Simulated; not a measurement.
NaCuO2:
```yaml
crystal:
  lattice:
    - [3.19397, 1.36458, 0.00000]
    - [-3.19397, 1.36458, 0.00000]
    - [-3.10713, 0.00000, 5.22241]
  atoms:
    - { symbol: Na, position: [0.00000, 0.00000, 0.50000] }
    - { symbol: Cu, position: [0.00000, 0.00000, 0.00000] }
    - { symbol: O, position: [0.56814, 0.43186, 0.22702] }
    - { symbol: O, position: [0.43186, 0.56814, 0.77298] }
```

Tensor components refer to the Cartesian frame of this cell.

**Question.** Give the high-frequency dielectric tensor and the Born effective charge tensors of the independent atoms from DFPT, r²SCAN (plane waves, PAW).

**Answer.** 
ε∞:
```
 2.84   0.00  -0.19
 0.00   8.25   0.00
-0.19   0.00   3.97
```
Z* of atom 1 (Na), rows: field, columns: displacement, in e:
```
 1.06   0.00  -0.10
 0.00   0.97   0.00
-0.10   0.00   1.51
```
Z* of atom 2 (Cu), rows: field, columns: displacement, in e:
```
 0.88   0.00  -0.02
 0.00   4.36   0.00
-0.20   0.00   0.68
```
Z* of atom 3 (O), rows: field, columns: displacement, in e:
```
-0.97   0.00   0.06
 0.00  -2.66   0.00
 0.15   0.00  -1.10
```

Static charges for comparison (Bader): Na1 +0.88, Cu2 +1.26, O3 -1.07 e. Born charges measure polarisation by displacement and can exceed these by far.

Space group C2/m. The workflow started from a Materials Project entry (that database holds measured and hypothetical structures alike); the Crystallography Open Database files this formula in space group No. 12, but the cells were not matched. Whether it is the stable phase at ambient conditions was not checked. The r²SCAN relaxation kept the symmetry of its start; of distortions, only those at the zone centre were tested. The run is not spin-polarised. No Hubbard U is applied.

Potentials: the later of the program's two PAW sets.
